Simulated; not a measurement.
V₂NTe₂:
```
CELL_PARAMETERS angstrom
      3.25913     0.00000     0.00000
     -1.62956     2.82249     0.00000
      0.00000     0.00000    38.00000
ATOMIC_POSITIONS crystal
  Te 0.33333 0.66667 0.42277
  V  0.66667 0.33333 0.47569
  N  0.00000 0.00000 0.50000
  V  0.33333 0.66667 0.52431
  Te 0.66667 0.33333 0.57723
```
Free-standing layer in the xy plane with vacuum along z and no interaction between images.

In-plane strain on the PBE-relaxed layer, atoms relaxed; the unnamed program at the PBE level (PAW). Strained cells keep their symmetry and size, so buckling under compression is not allowed; words on stability below refer to the unstrained layer.

```
strain x / y (%)  ΔE (meV/atom)  tension xx (N/m)  tension yy (N/m)  thickness (Å)  work function (eV)
----------------  -------------  ----------------  ----------------  -------------  ------------------
-4 / -4                    46.9            -11.24            -11.24           6.06                3.71
-2 / -2                    11.3             -5.07             -5.07           5.96                3.89
-1 / 0                      1.0             -1.73             -0.71           5.89                4.02
0 / 0                       0.0              0.00              0.00           5.87                4.07
1 / 0                       0.9              1.54              0.69           5.85                4.11
2 / 2                      10.1              4.20              4.20           5.78                4.24
4 / 4                      38.3              7.57              7.57           5.68                4.41
```

Space group P-3m1 (M2XT2 MXene (fcc sites)-type). The layer was typed in or built on a layer type; whether it exists free-standing was not checked. The cell was relaxed with PBE under the symmetry of its start; whether a distortion lowers the energy is not shown. The workflow began spin-polarised and lost its moments. Scalar-relativistic: spin–orbit coupling is off unless named, which matters more the heavier the elements.

Potentials: the later of the program's two PAW sets.
